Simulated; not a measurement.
Relaxed Mg₂Si (antifluorite type, space group Fm-3m):

```yaml
crystal:
  lattice:
    - [0.00000, 3.16984, 3.16984]
    - [3.16984, 0.00000, 3.16984]
    - [3.16984, 3.16984, 0.00000]
  atoms:
    - { symbol: Si, position: [0.00000, 0.00000, 0.00000] }
    - { symbol: Mg, position: [0.25000, 0.25000, 0.25000] }
    - { symbol: Mg, position: [0.75000, 0.75000, 0.75000] }
```

Scan: atom 1 (Si, nearest neighbour Mg at 2.745 Å; its periodic images, 4.5 Å or more away, move with it) is displaced along Cartesian [110], direction (0.707, 0.707, 0.000) in Cartesian axes, by s. The other atoms stay.

Computed with r2SCAN (plane waves to 500 eV, PAW, scalar-relativistic). k mesh 7×7×7 (Γ-centred), Fermi-Dirac smearing 0.05 eV. The energy includes the smearing's −TS. Mg2Si was relaxed with its symmetry unable to fall. The PAW data are the program's earlier set. ΔE is measured from the undisplaced structure.

```tsv
s (Å)	ΔE (meV/cell)
-0.550	945
-0.440	573
-0.330	307
-0.220	withheld
-0.110	32
0.000	0
0.110	32
0.220	withheld
0.330	307
0.440	573
0.550	945
```

Question: Fit an even polynomial form (powers 2, 4) to the given rows and predict ΔE at s = -0.220.

Answer: Least squares on the 9 given rows: ΔE = (2656)·s² + (1548)·s⁴, in meV/cell with s in Å; root-mean-square residual 0.5 meV/cell. At -0.220 the fit gives 132 meV/cell; the calculation gives 132 meV/cell, the same to the digits shown. The quadratic term alone would give 129 meV/cell.

(A displaced cell: forces are minus the slopes of the energy, force constants its curvatures, and phonons follow from these.)
